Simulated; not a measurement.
HfS2 (CdI2 type)

```yaml
crystal:
  lattice:
    - [3.63033, 0.00000, 0.00000]
    - [-1.81516, 3.14395, 0.00000]
    - [0.00000, 0.00000, 5.87901]
  atoms:
    - { symbol: Hf, position: [0.00000, 0.00000, 0.00000] }
    - { symbol: S, position: [0.33333, 0.66667, 0.24460] }
    - { symbol: S, position: [0.66667, 0.33333, 0.75540] }
```

Scan: atom 1 (Hf, nearest neighbour S at 2.542 Å; its periodic images, 3.6 Å or more away, move with it) is displaced towards the nearest neighbour, direction (0.000, 0.825, 0.566) in Cartesian axes, by s. The other atoms stay.

Level of theory: r2SCAN+rVV10 (plane waves to 500 eV, PAW, scalar-relativistic). k mesh 8×8×5 (Γ-centred), Fermi-Dirac smearing 0.05 eV. E stands for the smeared free energy. HfS2 is run without spin polarisation. HfS2 was relaxed with its symmetry unable to fall. Spin-orbit coupling is left out, though Hf is heavy. ΔE is measured from the undisplaced structure.

| s (Å) | ΔE (meV/cell) |
|---|---|
| -0.250 | 313 |
| -0.200 | 188 |
| -0.150 | 100 |
| -0.100 | 43 |
| -0.050 | 10 |
| 0.000 | 0 |
| 0.050 | 10 |
| 0.100 | 43 |
| 0.150 | 100 |
| 0.200 | 188 |
| 0.250 | 313 |

Q: What force constant k = d²E/ds² at s = 0 does the table give?

A: 8.2 eV/Å². It is the second difference of the nearest points, corrected with the next pair.

Q: With k = 8.24 eV/Å² from the forces, is the well harmonic out to s = 0.250 Å?

A: ½ks² = 257 meV/cell against the computed 313 meV/cell, so the well is stiffer than harmonic there.

(A displaced cell: forces are minus the slopes of the energy, force constants its curvatures, and phonons follow from these.)
